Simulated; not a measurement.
Given:

AgI:
```xyz
2
Lattice="0.0000 3.0772 3.0772 3.0772 0.0000 3.0772 3.0772 3.0772 0.0000" Properties=species:S:1:pos:R:3 pbc="T T T"
Ag     0.0000     0.0000     0.0000
I      3.0772     3.0772     3.0772
```

This is the HSE06-relaxed structure.

**Question.** All from HSE06 (plane waves, PAW), unless another level is named. Estimate the smallest direct gap on the standard path.

**Answer.** 3.38 eV.

**Question.** Give the band gap.

**Answer.** 1.86 eV (indirect).

**Question.** And the valence-band maximum?

**Answer.** at L.

Space group Fm-3m (rock salt). This is a known high-pressure phase of the composition, computed here at zero pressure and temperature. Symmetry was held in the HSE06 relaxation; its stability against distortions is not shown here. The run is not spin-polarised. The hybrid was solved on a coarse mesh, the path and, where they were found, the r²SCAN edge points; its band edges are the extreme levels among these. Spin–orbit coupling is left out wherever it is not named.

Potentials: the later of the program's two PAW sets.
